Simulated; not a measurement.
An input:

Input:
```yaml
crystal:
  lattice:
    - [-1.614018, 1.614018, 5.46427]
    - [1.614018, -1.614018, 5.46427]
    - [1.614018, 1.614018, -5.46427]
  atoms:
    - { symbol: Nb, position: [0.5, 0.5, 0.0] }
    - { symbol: Nb, position: [0.25, 0.75, 0.5] }
    - { symbol: P, position: [0.916, 0.916, 0.0] }
    - { symbol: P, position: [0.666, 0.166, 0.5] }
kpoints:
  mp_grid: { grid: [10, 10, 10] }
hamiltonian:
  xc: r2scan
  pseudopotentials: { kind: paw }
scf:
  occupations: { method: gaussian, width: 0.05 }
relax:
  f_tol: 0.02
  max_steps: 150
  cell: {}
output: { eigenvalues: true }
```

How many symmetry operations and irreducible k-points will the run report?

8 operations, 102 of 1000 k-points.

With a cutoff of 500 eV, how many plane waves at Γ?

1427.

It took very roughly 2.7 core-minutes on shared server cores.

Space group I4_1md. Symmetry was held in the r²SCAN relaxation. No spin polarisation was allowed.

Potentials: the later of the program's two PAW sets.

The program is a plane-wave DFT code.
